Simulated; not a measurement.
One crystal and one scan (energy over volume and axial ratio) at two levels, PBE (plane waves to 420 eV, PAW, scalar-relativistic) and PBEsol (plane waves to 420 eV, PAW, scalar-relativistic), each from its own relaxed cell and on its own mesh. The cell shown is that of PBE.

MgTe (zinc blende)

```xyz
2
Lattice="0.0000 3.2544 3.2544 3.2544 0.0000 3.2544 3.2544 3.2544 0.0000" Properties=species:S:1:pos:R:3 pbc="T T T"
Mg     0.0000     0.0000     0.0000
Te     1.6272     1.6272     1.6272
```

The relaxed cell is deformed in two ways at once: its volume V is scaled, and at that volume it is stretched along z (the c axis of the conventional cell) so that c/a changes. Fractional atomic positions are held.

E stands for the smeared free energy. MgTe was relaxed with its symmetry unable to fall. Spin-orbit coupling is left out, though Te is heavy. This structure of MgTe comes from the Materials Project and wasn't matched to a measured cell, so whether it has been observed is unchecked; the measured ambient cells at hand have space group No. 186. Percentages come from the unrounded values.

Results of PBE:

| Quantity | Result |
|---|---|
| Lattice constant a (Å) | 6.509 |
| Band gap of the relaxed cell, no spin-orbit coupling (eV) | 2.33 |
| Shear modulus C′ = (C11 − C12)/2 (fit, atoms clamped) (GPa) | 7.6 |

Problem. What does PBEsol give for the same quantities?

Solution. 
```json
[
 {"quantity": "Lattice constant a (Å)", "PBEsol": "6.439", "PBE − PBEsol": "+0.070 (+1.1 %)"},
 {"quantity": "Band gap of the relaxed cell, no spin-orbit coupling (eV)", "PBEsol": "2.35", "PBE − PBEsol": "-0.02 (-1 %)"},
 {"quantity": "Shear modulus C′ = (C11 − C12)/2 (fit, atoms clamped) (GPa)", "PBEsol": "6.9", "PBE − PBEsol": "+0.7 (+10 %)"}
]
```

PBE gives the higher value for: lattice constant a; shear modulus C′. They agree on: band gap of the relaxed cell, no spin-orbit coupling (within 1.5 %).

(A scan under strain: stresses follow from slopes of the energy per volume, elastic moduli from its curvatures.)
